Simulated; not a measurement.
AlAs:
Space group F-43m (No. 216); a = 5.6764 Å, b = 5.6764 Å, c = 5.6764 Å, α = 90.00°, β = 90.00°, γ = 90.00°

| atom | site | symmetry | x | y | z |
|---|---|---|---|---|---|
| Al | 4a | -43m | 0.0000 | 0.0000 | 0.0000 |
| As | 4d | -43m | 0.7500 | 0.7500 | 0.7500 |
(The calculation used a cell of 2 atoms; values per cell refer to that cell.)

Relaxed with r²SCAN. 

**Question.** HSE06 on this cell (PAW) gives a gap of 2.09 eV. What does r²SCAN give?

**Answer.** 1.81 eV.

Cost on shared cores: the r²SCAN run (SCF on a 8×8×8 mesh, then bands and DOS) roughly 14 core-seconds, the HSE06 run (SCF on 6×6×6, then a few points) roughly 50 core-seconds; the tasks are unlike.

Symmetry was held in the r²SCAN relaxation. Spin–orbit coupling is left out wherever it is not named.

Potentials: the earlier of the program's two PAW sets. The files were generated under PBE; for other functionals the program regenerates the frozen cores, and for LDA and PBEsol the local potential too.

The program is a plane-wave DFT code.
